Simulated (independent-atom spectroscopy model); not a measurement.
Simulated characterisation of Ba₃SrCo₄O₁₂

Density 5.721 g/cm³ (from a DFT-relaxed cell); formula mass 927 g/mol; mass fractions Ba 44.4 %, Sr 9.4 %, Co 25.4 %, O 20.7 %.

**X-ray optical constants.** Computed refractive index n = 1 − δ + iβ (Henke tables, independent atoms, no near-edge structure). The attenuation length counts photoabsorption alone, and no critical angle is given where β exceeds 0.3 δ.

| hν (eV) | δ | β | attenuation length (μm) | critical angle (°) |
| --- | --- | --- | --- | --- |
| 392.4 | 3.823e-03 | 1.101e-03 | 0.228 | 5.01 |
| 454 | 2.837e-03 | 7.564e-04 | 0.287 | 4.32 |
| 524.9 | 1.935e-03 | 5.161e-04 | 0.364 | 3.56 |
| 1390 | 4.832e-04 | 1.639e-04 | 0.433 | – |
| 2984.3 | 1.138e-04 | 1.444e-05 | 2.29 | 0.864 |
| 12398.4 | 6.840e-06 | 3.542e-07 | 22.5 | 0.212 |
| 14300 | 5.135e-06 | 2.074e-07 | 33.3 | 0.184 |
| 17479.3 | 3.433e-06 | 1.209e-07 | 46.7 | 0.150 |
| 26200 | 1.524e-06 | 2.618e-08 | 144 | 0.100 |

The total electron density is 1.52 per Å³.

**Photoelectron survey.** Peak areas are calculated for a homogeneous solid (computed cross sections, dipole angular factors, TPP-2M paths, tabulated binding energies of the elements, no chemical shifts). The TPP-2M gap parameter is set to 0, which shortens the paths if the solid is an insulator. Listed are full shells bound by more than 14 eV, with kinetic energy above 150 eV and area above 1 % of the strongest (a doublet is listed only if both partners pass the cuts on binding and kinetic energy, and then whole if its stronger partner passes 1 %); Auger lines and the 2s levels of N, O and F are left out, and shallow levels are bands in real solids.

Conditions: photon energy 1253.6 eV, 90° between source and analyser.

```tsv
binding energy (eV)	assignment	relative intensity
14.8	Ba 5p3/2	3.2
17.0	Ba 5p1/2	1.6
20.1	Sr 4p3/2	1.4
21.6	Sr 4p1/2	0.72
30.3	Ba 5s	1.7
58.9	Co 3p3/2	14.1
59.9	Co 3p1/2	7.3
89.9	Ba 4d5/2	27.0
92.6	Ba 4d3/2	18.6
101.0	Co 3s	8.7
134.2	Sr 3d5/2	8.3
136.0	Sr 3d3/2	5.7
178.6	Ba 4p3/2	19.0
192.0	Ba 4p1/2	9.0
253.5	Ba 4s	7.8
270.0	Sr 3p3/2	10.0
280.3	Sr 3p1/2	5.0
358.7	Sr 3s	4.1
532.0	O 1s	75.6
778.1	Co 2p3/2	70.8
780.5	Ba 3d5/2	100.0
793.2	Co 2p1/2	35.6
795.7	Ba 3d3/2	66.6
925.1	Co 2s	20.7
```
